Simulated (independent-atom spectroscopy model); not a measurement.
Angle-resolved photoemission from 3.4 nm GaP on GaAs

Calculated: angle-resolved photoelectron peak ratio of a uniform film on a substrate, with effective attenuation lengths from TPP-2M inelastic mean free paths (nominal band gaps) corrected for elastic scattering by the single-scattering albedo, Dirac-Hartree-Slater cross sections, magic-angle geometry in the dipole approximation. Angles are from the surface normal. Film GaP (3.98 g/cm³) on GaAs (5.32 g/cm³), photon energy 1486.7 eV, peaks P 2s (film) and As 3p3/2 (substrate).

Attenuation lengths: 2.41 nm for the film peak in the film, 2.49 nm for the substrate peak in the film and 2.33 nm in the substrate.

The ratio is R = R∞·[1 − exp(−d/(L_f cos θ))]/exp(−d/(L_s cos θ)), with L_f and L_s the first two lengths and R∞ = 0.4914 the ratio of the bulk signals, which holds the third.

| emission angle (°) | film/substrate ratio |
| --- | --- |
| 0 | 1.46 |
| 10 | 1.50 |
| 20 | 1.64 |
| 30 | 1.91 |
| 40 | 2.46 |
| 45 | 2.93 |
| 50 | 3.66 |
| 55 | 4.87 |
